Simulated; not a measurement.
From formation energies to a reaction energy: Li3In

Theory: DFT PBE, scalar-relativistic, plane waves, PAW. All cells share a 420 eV cutoff and Γ-centred k meshes spaced at most about 0.3 Å⁻¹ (about 0.25 or finer for metals, 2π included). No spin polarisation.

Energies over the elements count from the elements' standard structures at the same level, with no fitted energy shifts.

These are static total energies at zero pressure.

A trial sheet of Li3In (reached from: thin slice cut from a crystal along (111), changed on relaxing; relaxed: layer group p6mm (No. 77), a = 4.714 Å, b = 4.714 Å, γ = 120.0°, thickness 2.83 Å between the outermost nuclei) has a formation energy of 0.265 eV/atom. At its composition the lowest mixture among the elements and 7 reference phases computed alike (others may be missing) consists of these:

| phase | source | ΔE_f (eV/atom) |
| --- | --- | --- |
| Li13In3 (Fd-3m) | Materials Project | -0.218 |
| Li2In (Cmcm) | Materials Project | -0.301 |

Problem. Write the balanced decomposition and find its energy per atom, per formula unit and per mole of formula units.

Solution. Balancing Li and In gives 7 Li3In → Li13In3 + 4 Li2In. The left side holds 28 atoms, and the products take 16/28 (Li13In3) and 12/28 (Li2In) of them. The mixture therefore lies at 16/28 × (-0.218) + 12/28 × (-0.301) = -0.254 eV/atom. The reaction energy is -0.254 − (0.265) = -0.519 eV/atom. Times 4 atoms that is -2.076 eV per Li3In, and times 96.485 it is -200 kJ per mole of Li3In. Decomposition is downhill, so the trial structure is unstable against this mixture. The rivals are bulk phases, so the margin includes the cost of making a free sheet.
